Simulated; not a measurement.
LaTaO4 (space group Cmc2_1)

```
LaTaO4
1.0
    1.95803    -7.22927     0.00000
    1.95803     7.22927     0.00000
    0.00000     0.00000     5.55795
La Ta O
2 2 8
Direct
  0.82910   0.17090   0.16776
  0.17090   0.82910   0.66776
  0.58593   0.41407   0.21653
  0.41407   0.58593   0.71653
  0.91332   0.08668   0.74941
  0.08668   0.91332   0.24941
  0.46747   0.53253   0.06232
  0.53253   0.46747   0.56232
  0.70030   0.29970   0.42379
  0.29970   0.70030   0.92379
  0.66533   0.33467   0.94679
  0.33467   0.66533   0.44679
```

The atoms are displaced by Q × the pattern below (from a DFPT mode at Γ, largest move 1; Q in Å), at fixed cell.

```json
[
 {"atom": "La1", "x": "0.000", "y": "0.021", "z": "-0.033"},
 {"atom": "La2", "x": "0.000", "y": "-0.021", "z": "-0.033"},
 {"atom": "Ta3", "x": "0.000", "y": "-0.041", "z": "-0.036"},
 {"atom": "Ta4", "x": "0.000", "y": "0.041", "z": "-0.036"},
 {"atom": "O5", "x": "0.000", "y": "-0.379", "z": "-0.264"},
 {"atom": "O6", "x": "0.000", "y": "0.379", "z": "-0.264"},
 {"atom": "O7", "x": "0.000", "y": "-0.170", "z": "0.199"},
 {"atom": "O8", "x": "0.000", "y": "0.170", "z": "0.199"},
 {"atom": "O9", "x": "0.000", "y": "0.208", "z": "0.978"},
 {"atom": "O10", "x": "0.000", "y": "-0.208", "z": "0.978"},
 {"atom": "O11", "x": "0.000", "y": "0.521", "z": "-0.226"},
 {"atom": "O12", "x": "0.000", "y": "-0.521", "z": "-0.226"}
]
```

Method: LDA (plane waves to 420 eV, PAW, scalar-relativistic). k mesh 7×7×5 (Γ-centred), Fermi-Dirac smearing 0.05 eV. Energies are smeared free energies. Stress and pressure are positive under compression. LaTaO4 is run without spin polarisation. LaTaO4 was relaxed with its symmetry unable to fall. Spin-orbit coupling is left out, though Ta is heavy. ΔE is measured from the undisplaced structure.

| Q (Å) | ΔE (eV/cell) | P (GPa) | −dE/dQ from forces (eV/Å) |
|---|---|---|---|
| -0.180 | 0.595 | 0.85 | 6.762 |
| -0.150 | 0.410 | 0.55 | 5.568 |
| -0.120 | 0.260 | 0.31 | 4.404 |
| -0.090 | 0.145 | 0.14 | 3.267 |
| -0.060 | 0.064 | 0.03 | 2.155 |
| -0.030 | 0.016 | -0.02 | 1.066 |
| 0.000 | 0.000 | 0.00 | -0.002 |
| 0.030 | 0.016 | 0.07 | -1.050 |
| 0.060 | 0.063 | 0.20 | -2.082 |
| 0.090 | 0.141 | 0.39 | -3.097 |
| 0.120 | 0.249 | 0.63 | -4.098 |
| 0.150 | 0.386 | 0.93 | -5.086 |
| 0.180 | 0.554 | 1.28 | -6.062 |

Summary:

```
Property                                                                                                             Result
-----------------------------------------------------------  --------------------------------------------------------------
Energy at Q = 0.180 Å                                                                                          554 meV/cell
Space group of the distorted cell                                   Cmc2_1 (No. 36), as undistorted: a fully symmetric mode
Symmetry of the curve                                                   not even: the negative side lies higher at ±0.180 Å
Shape of the curve                                           a single well with its minimum at or next to zero displacement
Harmonic wavenumber from the curvature (finite differences)                                                        426 cm⁻¹
Wavenumber by perturbation theory (DFPT, on another k mesh)                                                        426 cm⁻¹
```

(A displaced cell: forces are minus the slopes of the energy, force constants its curvatures, and phonons follow from these.)
